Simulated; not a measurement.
ZrW₂:
```
CELL_PARAMETERS angstrom
      0.00000     3.82708     3.82708
      3.82708     0.00000     3.82708
      3.82708     3.82708     0.00000
ATOMIC_POSITIONS crystal
  Zr 0.25000 0.25000 0.25000
  Zr 0.00000 0.00000 0.00000
  W  0.62500 0.12500 0.62500
  W  0.62500 0.62500 0.62500
  W  0.12500 0.62500 0.62500
  W  0.62500 0.62500 0.12500
```

Relaxed with PBE.

Task: Decompose the optical modes at the zone centre into irreducible representations, and say which are infrared and Raman allowed.

Result: Point group m-3m: Γ_opt = A2u + Eu + 2T1u + T2g + T2u. Infrared: T1u. Raman: T2g.

Task: Assign frequencies (DFPT, PBE in a plane-wave PAW code).

Result: T2u 133, T1u 160, Eu 165, T2g 198, T1u 200, A2u 255 cm⁻¹.

Space group Fd-3m (cubic Laves (MgCu2 type)). The workflow started from a Materials Project entry (that database holds measured and hypothetical structures alike); the Crystallography Open Database files this formula in space group No. 227, but the cells were not matched. Whether it is the stable phase at ambient conditions was not checked. The PBE relaxation kept the symmetry of its start; of distortions, only those at the zone centre were tested. No spin polarisation was allowed. As this level gives no gap, phonon frequencies hold no LO–TO term and depend on the k-mesh and smearing (Fermi–Dirac, 0.1 eV here). Spin–orbit coupling is left out wherever it is not named.

Potentials: the later of the program's two PAW sets.
